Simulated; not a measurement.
ScOF:
```
CELL_PARAMETERS angstrom
      5.16806     0.00000     0.00000
      0.00000     5.14614     0.00000
     -0.89303     0.00000     5.15962
ATOMIC_POSITIONS crystal
  Sc 0.69184 0.47251 0.28767
  Sc 0.30816 0.52749 0.71233
  Sc 0.30816 0.97251 0.21233
  Sc 0.69184 0.02749 0.78767
  O  0.54415 0.74621 0.01233
  O  0.45585 0.25379 0.98767
  O  0.45585 0.24621 0.48767
  O  0.54415 0.75379 0.51233
  F  0.94243 0.32733 0.65942
  F  0.05757 0.67267 0.34058
  F  0.05757 0.82733 0.84058
  F  0.94243 0.17267 0.15942
```

Relaxed with r²SCAN.

Question: Give charges and volumes of the independent atoms from Bader basins, plane-wave PAW r²SCAN.

Answer: 

```csv
atom,Bader charge (e),Bader volume (Å³)
Sc1,+2.15,8.3
O5,-1.34,12.9
F9,-0.81,13.1
```

Space group P2_1/c. The first step of the workflow began from a Materials Project structure, measured or hypothetical; the Crystallography Open Database copy checked does not list it. Whether it is the stable phase at ambient conditions was not checked. Symmetry was held in the r²SCAN relaxation; of distortions, only those at the zone centre were tested. No spin polarisation was allowed.

Potentials: the later of the program's two PAW sets.
